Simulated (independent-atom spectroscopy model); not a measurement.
**X-ray reflectivity of Ta / SiO₂**

Calculated: specular X-ray reflectivity by Parratt recursion with Névot-Croce roughness and Henke factors; no beam divergence or background; θ is the grazing angle of incidence, not 2θ. Photon energy 10000 eV; layers from the top.

| layer | density (g/cm³) | thickness (nm) | roughness of its top (nm) |
| --- | --- | --- | --- |
| Ta | 16.52 | 8.24 | 0.51 |
| SiO₂ | 2.2 | substrate | 0.31 |

```tsv
θ (°)	log₁₀ R
0.1	-0.04
0.15	-0.06
0.2	-0.09
0.25	-0.14
0.3	-0.20
0.35	-0.29
0.4	-0.44
0.45	-0.71
0.5	-1.16
0.55	-1.92
0.6	-2.47
0.65	-2.00
0.7	-1.85
0.75	-1.89
0.8	-2.09
0.85	-2.44
0.9	-3.09
0.95	-4.44
1	-3.33
1.05	-2.94
1.1	-2.82
1.15	-2.86
1.2	-3.04
1.25	-3.36
1.3	-3.97
1.35	-5.72
1.4	-4.27
1.45	-3.80
1.5	-3.65
1.55	-3.65
1.6	-3.77
1.65	-4.02
1.7	-4.46
1.75	-5.14
1.8	-5.07
1.85	-4.62
1.9	-4.41
1.95	-4.36
2	-4.43
2.05	-4.61
2.1	-4.90
2.15	-5.27
2.2	-5.48
2.25	-5.31
2.3	-5.13
2.35	-5.05
2.4	-5.08
2.45	-5.19
2.5	-5.38
2.55	-5.61
2.6	-5.80
2.65	-5.83
2.7	-5.76
2.75	-5.71
2.8	-5.72
2.85	-5.78
2.9	-5.90
2.95	-6.06
3	-6.20
3.05	-6.30
```

The reflectivity stays below one half from 0.4° on. Away from its ends the grid shows 6 minima deeper than 0.02 in log₁₀ R, and log₁₀ R is -6.3 at 3.05°.
